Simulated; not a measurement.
Computed properties of Ga

Ga:
```
Ga
1.0
    2.91902     0.00000     0.00000
   -1.45951     2.52794     0.00000
    0.00000     0.00000     4.82298
Ga
2
Direct
  0.33333   0.66667   0.75000
  0.66667   0.33333   0.25000
```

Space group P6_3/mmc (No. 194), hcp (Mg type); conventional cell a = 2.9190 Å, b = 2.9190 Å, c = 4.8230 Å, α = 90.00°, β = 90.00°, γ = 120.00°.

Method: plane-wave PAW PBEsol. Geometry: relaxed at this level of theory. Other levels are named where they apply.

**Cell and energy**

```yaml
volume_per_atom: 17.79 Å³
density: 6.51 g/cm³
```

**Electronic structure**

```yaml
electronic_character: metallic (no gap)
Density of states at the Fermi level: 0.40 states/eV per atom (mean over ±0.08 eV)
Gap with spin–orbit coupling: none (metallic)
```

**Mechanics**

```yaml
Bulk modulus (Birch–Murnaghan fit): 59.3 GPa
Pressure derivative B′: 5.1
Elastic constants (relaxed ions, GPa): C11 = 64.2, C12 = 60.9, C13 = 50.5, C33 = 78.7, C44 = -3.2
mechanical_stability: unstable (C has a negative eigenvalue)
```

**Phonons**

```yaml
highest_zone_centre_frequency: 161 cm⁻¹
zone_centre_stability: no imaginary mode at Γ
```

The start of the workflow was typed in or built on a structure type; neither database checked (COD, Materials Project) lists it. It is not the phase usual at ambient conditions (space group No. 64). The cell was relaxed with PBEsol under the symmetry of its start. As this level gives no gap, shear constants depend on the k-mesh and smearing (Fermi–Dirac, 0.1 eV here). As this level gives no gap, phonon frequencies hold no LO–TO term and depend on the k-mesh and smearing (Fermi–Dirac, 0.1 eV here). Axis ratios of metals converge slowly with the k-mesh, so a and c are less sure than the volume. On the denser mesh and wider smearing of the elastic run this cell carries a stress of 0.3 GPa. Scalar-relativistic: spin–orbit coupling is off unless named, which matters more the heavier the elements.

Potentials: the earlier of the program's two PAW sets. The files were generated under PBE; for other functionals the program regenerates the frozen cores, and for LDA and PBEsol the local potential too.
